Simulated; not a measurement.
# Sensitivity of the gradients in RbBC₄N₄ to the input

This input was run with an electronic-structure code:

```yaml
crystal:
  lattice:
    - [-3.5677, 3.5677, 7.40985]
    - [3.5677, -3.5677, 7.40985]
    - [3.5677, 3.5677, -7.40985]
  atoms:
    - { symbol: Rb, position: [0.75, 0.25, 0.5] }
    - { symbol: Rb, position: [0.0, 0.0, 0.0] }
    - { symbol: B, position: [0.25, 0.75, 0.5] }
    - { symbol: B, position: [0.5, 0.5, 0.0] }
    - { symbol: C, position: [0.2943349018, 0.8395409271, 0.7550920712] }
    - { symbol: C, position: [0.5895409271, 0.3344488559, 0.0452060253] }
    - { symbol: C, position: [0.0844488559, 0.5392428306, 0.2449079288] }
    - { symbol: C, position: [0.2892428306, 0.5443349018, 0.9547939747] }
    - { symbol: C, position: [0.4556650982, 0.4104590729, 0.7449079288] }
    - { symbol: C, position: [0.1604590729, 0.9155511441, 0.4547939747] }
    - { symbol: C, position: [0.6655511441, 0.7107571694, 0.2550920712] }
    - { symbol: C, position: [0.4607571694, 0.7056650982, 0.5452060253] }
    - { symbol: "N", position: [0.3304727881, 0.9086392588, 0.9455195913] }
    - { symbol: "N", position: [0.6586392588, 0.2131196675, 0.0781664707] }
    - { symbol: "N", position: [0.9631196675, 0.3849531968, 0.0544804087] }
    - { symbol: "N", position: [0.1349531968, 0.5804727881, 0.9218335293] }
    - { symbol: "N", position: [0.4195272119, 0.3413607412, 0.5544804087] }
    - { symbol: "N", position: [0.0913607412, 0.0368803325, 0.4218335293] }
    - { symbol: "N", position: [0.7868803325, 0.8650468032, 0.4455195913] }
    - { symbol: "N", position: [0.6150468032, 0.6695272119, 0.5781664707] }
kpoints:
  mp_grid: { grid: [3, 3, 3] }
scf:
  occupations: { method: tetrahedron_uncorrected }
hamiltonian:
  xc: pbe
  pseudopotentials: { kind: paw }
output:
  forces: true
  stress: true
  populations: true
  efg:
    quadrupole_moments_barn: { Rb: 0.1335, B: 0.04059, "N": 0.02044 }
    contact_densities: true
basis:
  ecutwfc: "700 eV"
```

```sh
dft run input.yaml --threads 2 --pin off --max-ram 5120MiB --backend cpu --events-out ev --progress --plain --runs-dir out
```

It converged. Of its output the block on the nuclei alone is shown, without the SCF iterations, energies, forces and stress (one atom of each set):

```
--- PAW observables at the nuclei: V_zz in 10²¹ V/m², potentials from the cell's mean, atoms counted from 1 ---
  atom   1  Rb V_zz =    -1.848094   η = 0.0000   by run symmetry: allowed   C_q = -5.9657 MHz
            electrostatic potential = -5301.133333 V   contact ρ = 361968.276984 e/Å³
  atom   3  B  V_zz =    +0.015487   η = 0.0000   by run symmetry: allowed   C_q = +0.0152 MHz
            electrostatic potential = -316.858348 V   contact ρ = 485.523798 e/Å³
  atom   5  C  V_zz =    -4.504512   η = 0.0458   by run symmetry: allowed
            electrostatic potential = -408.356917 V   contact ρ = 870.492969 e/Å³
  atom  13  N  V_zz =    -8.387616   η = 0.0197   by run symmetry: allowed   C_q = -4.1455 MHz
            electrostatic potential = -507.821891 V   contact ρ = 1418.565798 e/Å³
```

Task: Can these gradients be trusted, and how do they compare with a run on standard settings?

Result: They agree with the standard run. Against the standard input the change is `basis.ecutwfc`: not typed → 700 eV; `kpoints.mp_grid.grid`: [6, 6, 6] → [3, 3, 3]; `scf.occupations.width`: 0.05 → not typed; `scf.occupations.method`: fermi_dirac → tetrahedron_uncorrected. A site carries the number of its first atom; V_zz in 10²¹ V/m².

```csv
site,V_zz standard,η standard,V_zz here,η here
Rb,-1.85,0.00,-1.85,0.00
C,-4.47,0.05,-4.50,0.05
N,-8.37,0.02,-8.39,0.02
```

The largest change of V_zz is on C, from -4.47 to -4.50. In per cent, |V_zz| changes by 0 on Rb, +1 on C, 0 on N (all sites that start above 0.5). Sites with |V_zz| of 0.02 or less aren't listed. The gap of 6.3 eV is far wider than the smearing, so the levels stay full or empty whatever the smearing's form; with a small gap this would fail. New warnings: band table not solved further. In the changed run the k-mesh is coarser than the standard one, yet the gradients stay close to the reference.

On the reference run: Without spin–orbit coupling (the program notes it for Rb) the gradients can shift by some per cent, and by up to a factor of two, as the program warns. The database entry as given showed forces above 3 eV/Å or a pressure above 30 GPa, though relaxing it moves no atom far.

Timing: of two timed runs behind this (inputs of 20 atoms), the shorter needed 35 s of wall time and the longer 3.9 min, on 2 threads of Intel Xeon at 2.5 GHz (Skylake/Cascade Lake). The hosts were shared, and the program was a development build.
